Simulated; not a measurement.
Values for one crystal, relaxed and computed with plane-wave PAW PBEsol; other levels are named.

```yaml
volume_per_atom: 10.99 Å³
electronic_character: metallic (no gap)
hill_bulk_and_shear_moduli: 211 and 163 GPa
Poisson's ratio: 0.19
Elastic constants (relaxed ions, GPa): C11 = 437, C12 = 98.2, C44 = 158
Young's modulus: 388 GPa
highest_zone_centre_frequency: 523 cm⁻¹
```

Question: Pick the material that matches.
A. ScSi, CsCl type
B. GaMo2N, P6_3/mmc (Ga on 2d, Mo on 4f, N on 2a)
C. Ta2SiN, P6_3/mmc (Si on 2d, Ta on 4f, N on 2a)
D. Sc4N3O, Pm-3m (Sc on 3c, Sc on 1a, O on 1b, N on 3d)

Answer: D, Sc4N3O, Pm-3m (Sc on 3c, Sc on 1a, O on 1b, N on 3d)

The start of the workflow was typed in or built on a structure type; neither database checked (COD, Materials Project) lists it. Its standing as an ambient phase is unchecked. The cell was relaxed with PBEsol under the symmetry of its start; whether a distortion lowers the energy is not shown. No spin polarisation was allowed. With an odd number of electrons in the cell and no spin polarisation, the count alone makes it a metal. As this level gives no gap, shear constants depend on the k-mesh and smearing (Fermi–Dirac, 0.1 eV here). As this level gives no gap, phonon frequencies hold no LO–TO term and depend on the k-mesh and smearing (Fermi–Dirac, 0.1 eV here).

Potentials: the earlier of the program's two PAW sets. The files were generated under PBE; for other functionals the program regenerates the frozen cores, and for LDA and PBEsol the local potential too.
